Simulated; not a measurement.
## GeTe4Pb3 (P4/mmm), zone-centre modes

Level of theory: DFT PBE, scalar-relativistic, plane waves, PAW. Settings: plane waves to 420 eV, k-mesh 6×6×2 (Γ-centred), Gaussian smearing 0.05 eV. Spin–orbit coupling is left out, which can shift energies with elements as heavy as these. No spin polarisation.

The undisturbed cell (relaxed at this level; it needn't be the usual structure):

```yaml
crystal:
  lattice:
    - [4.56085, 0.00000, 0.00000]
    - [0.00000, 4.56085, 0.00000]
    - [0.00000, 0.00000, 12.91795]
  atoms:
    - { symbol: Ge, position: [0.00000, 0.00000, 0.00000] }
    - { symbol: Te, position: [0.00000, 0.00000, 0.23769] }
    - { symbol: Te, position: [0.50000, 0.50000, 0.00000] }
    - { symbol: Te, position: [0.00000, 0.00000, 0.76231] }
    - { symbol: Te, position: [0.50000, 0.50000, 0.50000] }
    - { symbol: Pb, position: [0.50000, 0.50000, 0.75345] }
    - { symbol: Pb, position: [0.00000, 0.00000, 0.50000] }
    - { symbol: Pb, position: [0.50000, 0.50000, 0.24655] }
```

Harmonic modes by finite displacements of 0.02 Å, without the LO–TO term.

(1) At this geometry, is the structure stable against these modes?

(2) List the wavenumbers in cm⁻¹.

## Answers

(1) No: 3 modes are unstable, the strongest at 109i cm⁻¹.

(2) 109i, 109i, 62i, 0, 0, 0, 23, 23, 24, 24, 29, 29, 34, 55, 55, 69, 69, 69, 71, 71, 73, 78, 86, 114.

Cost: 1 run of about 4.7 core-minutes, on Arm Neoverse V2 (shared hosts).